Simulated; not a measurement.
A starting guess for CoGe:

```
CELL_PARAMETERS angstrom
     -1.55512     1.55512     5.26487
      1.55512    -1.55512     5.26487
      1.55512     1.55512    -5.26487
ATOMIC_POSITIONS crystal
  Co 0.50000 0.50000 0.00000
  Co 0.25000 0.75000 0.50000
  Ge 0.91600 0.91600 0.00000
  Ge 0.66600 0.16600 0.50000
```
Starting moments (μB, in the order of the atoms Co Co Ge Ge): 3.0 3.0 0.0 0.0.

**Question.** What pressure and largest force component does PBE in a plane-wave PAW code find here?

**Answer.** 9.5 GPa and 0.15 eV/Å.

**Question.** Cell and atoms are relaxed under the start's symmetry. What changes?

**Answer.** The volume grows by 2.9 % and the energy changes by -41 meV/atom; space group I4_1md. Structure at the end of this first relaxation, on an 11×11×11 k-mesh:
```
CELL_PARAMETERS angstrom
     -1.65515     1.65515     4.78139
      1.65515    -1.65515     4.78139
      1.65515     1.65515    -4.78139
ATOMIC_POSITIONS crystal
  Co 0.49203 0.49203 0.00000
  Co 0.24203 0.74203 0.50000
  Ge 0.92397 0.92397 0.00000
  Ge 0.67397 0.17397 0.50000
```

The cell is a constructed one: a structure type filled with these elements; neither database checked (COD, Materials Project) lists it. Its standing as an ambient phase is unchecked. The PBE relaxation kept the symmetry of its start; whether a distortion lowers the energy is not shown. The workflow began spin-polarised and lost its moments.

Potentials: the later of the program's two PAW sets.
